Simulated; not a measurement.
SiO₂ in space group P6_322 (No. 182; Si on 4f, O on 6g, O on 2c) at seven volumes, plane-wave PAW r²SCAN, shape and atoms relaxed at each. One row is withheld.

```
V (Å³/atom)  P (GPa)  gap on the k-mesh (eV)
-----------  -------  ----------------------
14.265          4.05                    6.29
14.735          2.40                    6.26
15.206             ?                       ?
15.676          0.00                    6.18
16.146         -0.99                    6.15
16.617         -1.76                    6.10
17.087         -2.66                    6.03
```

**Question.** Fit the shown pressures and predict the withheld one.

**Answer.** P = (3/2)B₀(x^(7/2) − x^(5/2))[1 + (3/4)(B′ − 4)(x − 1)] with x = (V₀/V)^(2/3). Least squares on the six rows gives V₀ = 15.674 Å³/atom, B₀ = 35.5 GPa, B′ = 3.86. At V = 15.206, x = 1.0204 and P = 1.14 GPa. The run itself gave 1.08 GPa.

**Question.** Do the same for the gap.

**Answer.** A parabola in y = ln(V/V₀) gives E_g = 6.19 + (-1.4)y + (-4)y² eV; at y = -0.0303 that is 6.23 eV. The run gave 6.22 eV.

The workflow started from a Materials Project entry (that database holds measured and hypothetical structures alike); the Crystallography Open Database copy checked does not list it. It is not the phase usual at ambient conditions (α-quartz, space group No. 152 or 154). Symmetry was held in the r²SCAN relaxation; its stability against distortions is not shown here.

Potentials: the later of the program's two PAW sets.
